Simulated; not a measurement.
Given:

Starting cell, Mg$_{2}$Si (antifluorite type, space group Fm-3m):

```yaml
crystal:
  lattice:
    - [0.00000, 6.36484, 6.36484]
    - [3.18242, 0.00000, 3.18242]
    - [3.18242, 3.18242, 0.00000]
  atoms:
    - { symbol: Si, position: [0.00000, 0.00000, 0.00000] }
    - { symbol: Si, position: [0.50000, 0.00000, 0.00000] }
    - { symbol: Mg, position: [0.12500, 0.25000, 0.25000] }
    - { symbol: Mg, position: [0.62500, 0.25000, 0.25000] }
    - { symbol: Mg, position: [0.37500, 0.75000, 0.75000] }
    - { symbol: Mg, position: [0.87500, 0.75000, 0.75000] }
```

In this cell atom 5 (Mg, nearest neighbour Si at 2.756 Å; its periodic images, 4.5 Å or more away, move with it) is moved by s towards the nearest neighbour, unit vector (-0.577, -0.577, 0.577); all other atoms and the cell stay fixed.

The numbers are results of PBE (plane waves to 420 eV, PAW, scalar-relativistic), not measurements. k mesh 7×7×7 (Γ-centred), Fermi-Dirac smearing 0.05 eV. Energies are smeared free energies. Mg2Si was relaxed with its symmetry unable to fall. The zero of ΔE is the undisplaced structure.

The scan covers s from -0.280 to 0.280 Å in 11 points.

Q: Is this a single well or a double well?

A: A single well with its minimum at or next to zero displacement.

Q: Is the energy the same for displacements of ±0.280 Å, and if not, which side lies higher?

A: Not even: the positive side lies higher at ±0.280 Å. With its periodic images moving along, the atom's site symmetry in this cell is 3m.

Q: What force acts on the atom along the line at s = -0.280 Å?

A: 0.865 eV/Å.

Q: What is the energy change at s = 0.280 Å?

A: 200.4 meV/cell.

Q: What is the force constant k = d²E/ds² of this move at s = 0?

A: 4.14 eV/Å².

(A displaced cell: forces are minus the slopes of the energy, force constants its curvatures, and phonons follow from these.)
